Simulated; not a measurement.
## How far is this GaFe₃ from the hull?

Method: DFT PBE, scalar-relativistic, plane waves, PAW. All cells share a 420 eV cutoff and Γ-centred k meshes spaced at most about 0.3 Å⁻¹ (about 0.25 or finer for metals, 2π included). Spin is collinear.

Energies over the elements count from the elements' standard structures at the same level, with no fitted energy shifts.

These are static total energies at zero pressure. The magnetic state reached may not be the lowest.

The competitors are the elements and 6 reference phases of this chemical system (from databases or known types: Ga3Fe, Ga4Fe3, GaFe, GaFe2, GaFe3, GaFe4), relaxed at the same level; other known phases may be missing.

The candidate was reached from: random cell.

```
Ga Fe
1.0
     4.87856    0.00000    0.00000
    -2.43928    4.22495    0.00000
     0.00000    0.00000    2.48600
Ga Fe
1 3
Cartesian
  0.0000 0.0000 1.2430
  2.4393 0.0000 0.0000
  -1.2196 2.1125 0.0000
  1.2196 2.1125 0.0000
```

Task: Is it stable, and against what?

Result: Not the lowest form: another structure of the same formula lies lower. Its formation energy is 0.140 eV/atom. The lowest competing phase at this composition is this:

| phase | space group | source | share of atoms | ΔE_f (eV/atom) |
| --- | --- | --- | --- | --- |
| GaFe3 | Pm-3m (No. 221) | COD | 1.0000 | -0.126 |

The candidate lies 0.27 eV/atom above this phase. The candidate matches no cell in the subsets of the Crystallography Open Database and the Materials Project at hand. The margin is far too high for a likely synthesis. It carries parallel moments up to 2.4 μB.
